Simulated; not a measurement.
**RbNaH$_{2}$: what symmetry allows forces and stress to be**

```xyz
4
Lattice="4.0648 0.0000 0.0000 0.0000 4.0648 0.0000 0.0000 0.0000 5.6527" Properties=species:S:1:pos:R:3 pbc="T T T"
Rb    2.0324    2.0324   -0.0607
Na    0.0000    0.0000    2.7202
H     0.0000    0.0000    0.1601
H     2.0324    2.0324    2.8331
```

The calculation used an electronic-structure code, DFT PBE, scalar-relativistic, plane waves, PAW.

Cutoff 420 eV; k points 8×8×6 on the computed 4-atom cell (Γ-centred); Gaussian smearing, width 0.02 eV; no spin polarisation.

This distorted cell has space group P4mm, with 8 operations.

Q: Without a calculation: in which directions can each atom feel a force?

A: A force must be left unchanged by every operation that keeps its atom in place, so it lies in the space that those operations leave fixed. Atoms that the group maps onto each other feel forces of one size.
| atom | site symmetry | operations at the site | equivalent to atom | allowed force (Cartesian) |
| --- | --- | --- | --- | --- |
| Rb1 | 4mm | 8 | 1 | along (0.00, 0.00, 1.00) |
| Na2 | 4mm | 8 | 2 | along (0.00, 0.00, 1.00) |
| H3 | 4mm | 8 | 3 | along (0.00, 0.00, 1.00) |
| H4 | 4mm | 8 | 4 | along (0.00, 0.00, 1.00) |

That leaves 4 independent force components of 12, tied by 1 condition that the forces sum to zero, so 3 remain. A relaxation in this cell that keeps the symmetry moves the atoms in these directions alone.

Q: And the stress tensor?

A: It must be invariant under the point group, which leaves 2 independent components: yz, xz, xy vanish; xx = yy.

Q: Do the computed values obey this?

A: Yes. Forces (eV/Å):
```
Rb1  0.000  0.000  0.139
Na2  0.000  0.000 -0.146
H3   0.000  0.000  0.064
H4   0.000  0.000 -0.057
```

Stress (GPa, compression positive, xx yy zz yz xz xy): -1.01 -1.01 -0.47 0.00 0.00 0.00. The program imposes the same operations on density, forces and stress, so this confirms the analysis and is no independent test of the calculation.

The PBE single point behind this (4 atoms in its input) needed 13 s of wall time on one thread (processor not recorded). Command: `dft run input.yaml --threads 1 --pin off --max-ram 1331MiB --backend cpu --events-out ev --progress --plain --runs-dir out`. The program was a development build.
